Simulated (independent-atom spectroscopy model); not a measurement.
Simulated for a thin specimen: atoms × partial cross section (first Born approximation, Dirac-Hartree-Slater continuum), single scattering, no white lines or giant resonances. Listed are K, p, d and f edges from 35 to 3200 eV; where a pair is split by more than 0.35 of the window only the lower edge is given, and overlap of windows is ignored. Conditions: 300 keV beam, collection semi-angle 10 mrad, window 50 eV.

Q: Every element of the compound shows at least one peak. Which elements are present, and in what ratio?

```csv
edge (eV),relative intensity
226,21.9
295,100.0
401,5.1
685,22.4
1735,0.88
2194,0.22
```

In this model the signal per atom, relative to the largest, is 0.219 for the peak at 226, 1.00 for the peak at 295, 0.0373 for the peak at 685.

A: KTaF₆. Assignments: 226 Ta N4,5, 295 K L2,3, 401 Ta N3, 685 F K, 1735 Ta M5, 2194 Ta M3. Intensity over signal per atom gives Ta 21.9/0.219 ≈ 100, K 100.0/1.00 ≈ 100, F 22.4/0.0373 ≈ 600, in the ratio 1 : 1 : 6.
